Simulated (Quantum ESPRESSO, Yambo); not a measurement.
G0W0 results for Ca₃PN

Ca3PN is taken in the cubic space group Pm-3m (No. 221), the anti-perovskite structure, Pearson symbol cP5. Cell: a = 4.7117 Å, b = 4.7117 Å, c = 4.7117 Å, α = 90.00°, β = 90.00°, γ = 90.00°. N on 1b has 6 Ca at 2.356 Å (octahedral). P on 1a has 12 Ca at 3.332 Å (cuboctahedral). Ca on 3c sees 2 N at 2.356 Å and 4 P at 3.332 Å (octahedral). (Neighbours: up to the widest gap in distance over summed covalent radii, below 1.35, at either atom; cation-cation contacts left out.)

The geometry is that of Materials Project entry mp-11824, symmetrised and not relaxed again.

Starting point: norm-conserving LDA (Quantum ESPRESSO, 84 Ry, without SOC). G0W0 in Yambo: 4×4×4 Γ-centred k mesh, 152 bands and a 7 Ry block in the screening, 152 bands in G with the Bruneval-Gonze terminator, plasmon pole fitted at 27.2 eV.

```
Item                                             Result
----------------------------------------------  -------
LDA gap along the band path                     0.72 eV
LDA gap between the mesh's edge points (Γ → Γ)  0.72 eV
G0W0 gap between the same points                1.71 eV
```

```
k point  band  E LDA (eV)  E QP (eV)  shift (eV)     Z
-------  ----  ----------  ---------  ----------  ----
Γ          VB        0.00      -0.40       -0.40  0.76
Γ          CB        0.72       1.31        0.59  0.80
M          VB       -1.29      -1.55       -0.26  0.75
M          CB        2.74       3.16        0.42  0.80
```

Energies count from the LDA valence-band maximum.

Nearest settings tried, and what they do to the gap: 119 bands in W, 119 bands in G: -2 meV; 6 Ry block (203 vectors against 257): -41 meV; 2×2×2 mesh: -111 meV. So the settings aren't converged at that level.

The cell is held in this high symmetry; tilts and polar distortions were not searched.
